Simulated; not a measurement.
A run. Input:

Input:
```yaml
crystal:
  lattice:
    - [2.6539240634, 1.5322437724, 4.6748162355]
    - [-2.6539240634, 1.5322437724, 4.6748162355]
    - [0.0, -3.0644875448, 4.6748162355]
  atoms:
    - { symbol: Zn, position: [0.3650480786, 0.3650480786, 0.3650480786] }
    - { symbol: Zn, position: [0.6349519214, 0.6349519214, 0.6349519214] }
    - { symbol: Sn, position: [0.1491579749, 0.1491579749, 0.1491579749] }
    - { symbol: Sn, position: [0.8508420251, 0.8508420251, 0.8508420251] }
    - { symbol: O, position: [0.0496264213, 0.4463755109, 0.7576125461] }
    - { symbol: O, position: [0.9503735787, 0.5536244891, 0.2423874539] }
    - { symbol: O, position: [0.7576125461, 0.0496264213, 0.4463755109] }
    - { symbol: O, position: [0.2423874539, 0.9503735787, 0.5536244891] }
    - { symbol: O, position: [0.4463755109, 0.7576125461, 0.0496264213] }
    - { symbol: O, position: [0.5536244891, 0.2423874539, 0.9503735787] }
kpoints:
  mp_grid: { grid: [6, 6, 6] }
hamiltonian:
  xc: pbesol
  pseudopotentials: { kind: paw }
scf:
  occupations: { method: fixed }
dielectric: {}
```

Output (shortened):

```
Pseudopotential: Zn, paw, valence charge 12
Pseudopotential: Sn, paw, valence charge 14
Pseudopotential: O, paw, valence charge 6
Functional definition: PBEsol
Crystal: 10 atoms, lattice volume = 114.060 Å³
Basis set: ecut = 420 eV, 2241 PW (Γ), exchange–correlation on 80×80×80 points (8 copies of the dense FFT grid, shifted against one another)
Bands: 54, of which v1, the nominal top of the filled ones, is band 44 counted from 1 (43 counted from 0)
Symmetry: 6 space group operations
k-points: 112 of 216 (irreducible under 1 space group operation, time reversal used)
SCF iter   1: F=—  HF=-21826.916156 eV  |F-HF|=—  |Δ(HF+E_count)|=         —  Δρ=1.70e-2  dr2=2.59e-1  ethr=1.77e-3  ⟨swp⟩=5.0  Hψ=21011  notcnv=0  defer=896
preconditioner: auto → Resta (q_TF=auto, 2.613 Å⁻¹)
SCF iter   2: F=—  HF=-21826.844754 eV  |F-HF|=—  |Δ(HF+E_count)|=   7.14e-2  Δρ=2.54e-3  dr2=3.52e-3  ethr=2.95e-4  ⟨swp⟩=2.9  Hψ=11052  notcnv=0  defer=896
SCF iter   3: F=—  HF=-21826.844124 eV  |F-HF|=—  |Δ(HF+E_count)|=   6.30e-4  Δρ=1.28e-3  dr2=1.15e-3  ethr=4.00e-6  ⟨swp⟩=2.0  Hψ=10735  notcnv=0  defer=896
SCF iter   4: F=—  HF=-21826.844083 eV  |F-HF|=—  |Δ(HF+E_count)|=   4.13e-5  Δρ=2.49e-4  dr2=5.64e-5  ethr=1.30e-6  ⟨swp⟩=3.0  Hψ=10870  notcnv=0  defer=719
SCF iter   5: F=—  HF=-21826.844107 eV  |F-HF|=—  |Δ(HF+E_count)|=   2.42e-5  Δρ=1.37e-4  dr2=1.58e-5  ethr=6.41e-8  ⟨swp⟩=2.0  Hψ=8690  notcnv=0  defer=509
SCF iter   6: F=—  HF=-21826.844099 eV  |F-HF|=—  |Δ(HF+E_count)|=   7.65e-6  Δρ=6.04e-5  dr2=3.17e-6  ethr=1.79e-8  ⟨swp⟩=2.0  Hψ=8660  notcnv=0  defer=468
SCF iter   7: F=—  HF=-21826.844101 eV  |F-HF|=—  |Δ(HF+E_count)|=   2.12e-6  Δρ=8.01e-6  dr2=1.09e-7  ethr=3.60e-9  ⟨swp⟩=2.0  Hψ=8711  notcnv=0  defer=467
SCF iter   8: F=—  HF=-21826.844101 eV  |F-HF|=—  |Δ(HF+E_count)|=   8.54e-8  Δρ=2.48e-6  dr2=1.10e-8  ethr=1.24e-10  ⟨swp⟩=2.0  Hψ=9094  notcnv=0  defer=467
SCF iter  10: F=-21826.844101 eV  HF=-21826.844101 eV  |F-HF|=1.09e-11  |Δ(HF+E_count)|=  2.76e-10  Δρ=1.91e-7  dr2=4.66e-11  ethr=1.00e-12  ⟨swp⟩=10.4  Hψ=24611  notcnv=0
SCF 1 converged in 10 iterations: F = -21826.844101 eV  dr2 = 4.66e-11
NSCF: frozen V_eff on 6 k-points
DFPT response loops at Γ: preconditioner auto → Resta (q_TF=auto, 2.613 Å⁻¹)  ε∞=6.4 (no band partly filled) …
── the response to a field inside a basis, on 8×8×8 k-points: an SCF that follows is theirs, and a resumed run solves both again ──
Crystal: 10 atoms, lattice volume = 114.060 Å³
Bands: 45, of which v1, the nominal top of the filled ones, is band 44 counted from 1 (43 counted from 0)
k-points: 88 of 512
SCF iter   1: F=—  HF=-21826.539886 eV  |F-HF|=—  |Δ(HF+E_count)|=         —  Δρ=6.86e-4  dr2=1.50e-4  ethr=1.00e-1
preconditioner: auto → Resta (q_TF=auto, 2.613 Å⁻¹)
SCF iter   2: F=—  HF=-21826.539895 eV  |F-HF|=—  |Δ(HF+E_count)|=   8.80e-6  Δρ=3.43e-4  dr2=4.39e-5  ethr=1.70e-7
SCF iter   3: F=—  HF=-21826.539915 eV  |F-HF|=—  |Δ(HF+E_count)|=   2.02e-5  Δρ=1.78e-4  dr2=1.35e-5  ethr=4.99e-8
SCF iter   4: F=—  HF=-21826.539925 eV  |F-HF|=—  |Δ(HF+E_count)|=   9.79e-6  Δρ=3.93e-5  dr2=1.27e-6  ethr=1.54e-8
SCF iter   5: F=—  HF=-21826.539925 eV  |F-HF|=—  |Δ(HF+E_count)|=   1.92e-8  Δρ=1.52e-5  dr2=2.44e-7  ethr=1.44e-9
SCF iter   6: F=-21826.539925 eV  HF=-21826.539925 eV  |F-HF|=2.99e-9  |Δ(HF+E_count)|=   1.16e-7  Δρ=4.04e-6  dr2=2.55e-8  ethr=2.77e-10
SCF 1 converged in 6 iterations: F = -21826.539925 eV  dr2 = 2.55e-8
DFPT response loops at Γ: preconditioner auto → Resta (q_TF=auto, 2.613 Å⁻¹)  ε∞=6.2 (no band partly filled) …
SCF converged after 10 iterations
Free energy (F): -21826.844101 eV
Harris-Foulkes:  -21826.844101 eV  (|F-HF|=1.09e-11)
Internal energy: -21826.844101 eV  (E = F + TS)
E sigma→0 (E₀):  -21826.844101 eV
Fermi energy:    8.793761 eV
--- Per-component energies (eV) ---
  E_band       = 3.001544
  E_kinetic    = 1690.227911
  E_local      = -6499.493224  (includes V_loc(G=0)·N_el)
  E_nonlocal   = 1479.779074
  E_hartree    = 2976.939118
  E_xc         = -1459.369089
  E_vxc        = -852.081005  (∫ρ·V_xc dr)
  E_paw        = -12659.508795  (= ΣΔE_a)
  E_vpaw       = -1769.323122  (= ΣTr[D̂ρ^β])
  E_aug_tail   = 0.013824  (compensation charges beyond the density's cutoff)
  E_ewald      = -7357.809038
  E_core_change = 2.376117  (= ΣΔE_core)
  E_smearing   =  0.000000  (= −TS)
  E_closure    =  0.000000  (closes the sum)
  Σ components = -21826.844101   (vs F -21826.844101, Δ=0.00e0)
  [band-id]    e_kinetic+e_local+e_nonlocal+2·e_hartree+e_vxc+e_vpaw+e_augmentation_tail = 3.001694   (vs E_band 3.001544, Δ=1.50e-4)
--- Band table (eV; the first three rows and the last of 112) ---
  k-point 0: bands = ["-11.5728", "-11.5728", "-11.3042", "-11.3042", "-10.9826", "-10.9052", "-10.8625", "-10.8625", "-10.8345", "-10.8345", "-9.6757", "-7.7993", "-7.5097", "-7.5097", "-6.7331", "-6.7331", "1.8617", "1.9491", "3.5755", "3.5755", "4.0506", …
  k-point 1: bands = ["-11.6224", "-11.5897", "-11.2838", "-11.2477", "-10.9818", "-10.9218", "-10.8809", "-10.8623", "-10.8192", "-10.8148", "-9.5634", "-7.8409", "-7.6868", "-7.4952", "-6.7506", "-6.7042", "1.8668", "2.0354", "3.3769", "3.6772", "3.8188", …
  k-point 2: bands = ["-11.6914", "-11.6161", "-11.2525", "-11.1659", "-10.9828", "-10.9500", "-10.8966", "-10.8453", "-10.8075", "-10.7953", "-9.2374", "-8.1769", "-7.8740", "-7.4556", "-6.7815", "-6.6742", "1.8958", "2.2852", "3.0536", "3.6542", "3.9571", …
  k-point 111: bands = ["-11.5672", "-11.5672", "-11.3037", "-11.3037", "-10.9784", "-10.9204", "-10.8644", "-10.8644", "-10.8334", "-10.8334", "-9.2441", "-8.3917", "-7.4988", "-7.4988", "-6.7773", "-6.7773", "1.7420", "3.1953", "3.7006", "3.7006", "3.8937", …
--- Dielectric response (ions clamped): 3 representative field directions + reference, inside a basis on a mesh of 512 k-points (Σ response iterations 18) ---
  ε∞ (high-frequency dielectric tensor):
        4.960889     0.000000     0.000000
        0.000000     4.960889     0.000000
        0.000000     0.000000     4.645552
  Born effective charges Z* (e; rows j = field, columns β = displacement):
    site 0:
         2.44774    0.03073    0.00000
        -0.03073    2.44774    0.00000
         0.00000    0.00000    2.59274
    site 1:
         2.44774    0.03073    0.00000
        -0.03073    2.44774    0.00000
         0.00000    0.00000    2.59274
    site 2:
         4.16568   -0.01180    0.00000
         0.01180    4.16568    0.00000
         0.00000    0.00000    3.44044
    site 3:
         4.16568   -0.01180    0.00000
         0.01180    4.16568    0.00000
         0.00000    0.00000    3.44044
    site 4:
        -2.34266    0.15052    0.09489
         0.16314   -2.06628    0.33757
         0.04148    0.50019   -2.01106
    site 5:
        -2.34266    0.15052    0.09489
         0.16314   -2.06628    0.33757
         0.04148    0.50019   -2.01106
    site 6:
        -1.99956    0.03495   -0.33980
         0.04757   -2.40939   -0.08661
        -0.45392   -0.21417   -2.01106
    site 7:
        -1.99956    0.03495   -0.33980
         0.04757   -2.40939   -0.08661
        -0.45392   -0.21417   -2.01106
    site 8:
        -2.27120   -0.20440    0.24490
        -0.19178   -2.13775   -0.25097
         0.41244   -0.28602   -2.01106
    site 9:
        -2.27120   -0.20440    0.24490
        -0.19178   -2.13775   -0.25097
         0.41244   -0.28602   -2.01106
  Z* charge neutrality: 1.355e-2 e pre-enforcement
  solved inside a basis spanned on kpoints, on 8×8×8 k-points, its susceptibility summed on 10×10×10: ε∞ is read to err by 2.7e-2, Z* by 2.1e-2 e (field_mesh …
```

Cost: roughly 12 core-minutes on shared cores.

Space group R-3. The workflow started from a Materials Project entry (that database holds measured and hypothetical structures alike); the Crystallography Open Database copy checked does not list it. Its standing as an ambient phase is unchecked. The cell was relaxed with PBEsol under the symmetry of its start; whether a distortion lowers the energy is not shown. Scalar-relativistic: spin–orbit coupling is off unless named, which matters more the heavier the elements.

Potentials: the later of the program's two PAW sets.

The program is a plane-wave DFT code.
